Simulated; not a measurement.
**Th3Pa**

Method: LDA, scalar-relativistic; collinear spin; PAW, 420 eV, 6×6×6 k-mesh, Gaussian smearing of 0.05 eV; PAW files: the program's generated set soft_2.

```
CELL_PARAMETERS angstrom
4.83990 0.00000 0.00000
0.00000 4.83990 0.00000
0.00000 0.00000 4.83990
ATOMIC_POSITIONS crystal
Pa 0.00000 0.00000 0.00000
Th 0.00000 0.50000 0.50000
Th 0.50000 0.00000 0.50000
Th 0.50000 0.50000 0.00000
```

The chain of runs began from a structure of the Materials Project database, expanded in volume; all values here are this work's own. Such entries can be computed or ordered models and not known phases.

At this volume the pressure is -1.5 GPa; it isn't quite the equilibrium of this level of theory.

```
Space group : Pm-3m (No. 221)
Volume      : 28.34 Å³/atom
```

**Question.** What does LDA give for the f electrons (orthogonalised atomic orbitals)?

**Answer.** Pa 1.68; Th 0.65.

**Question.** Fill in the band gap (LDA).

**Answer.** zero (metallic).

**Question.** Estimate the site spin moments at this level of theory (LDA).

**Answer.** none.

With 49 valence electrons in the calculation's cell and no magnetic order, the bands, two electrons each, can't all be full or empty: band theory demands a metal. (Only strong correlation, outside this picture, could make a Mott insulator of it.)

No spin–orbit coupling, a notable omission for heavy elements. The starting moments died out; a magnetic state reached from other starts isn't excluded.

Run time: the run behind this (4 atoms in its input, 2 SCF iterations) took 25 s on 4 threads (processor not recorded). The command was `dft run input.yaml --threads 4 --pin off --max-ram 4096MiB --backend cpu --events-out ev --progress --plain --runs-dir out`. The program was a development build.
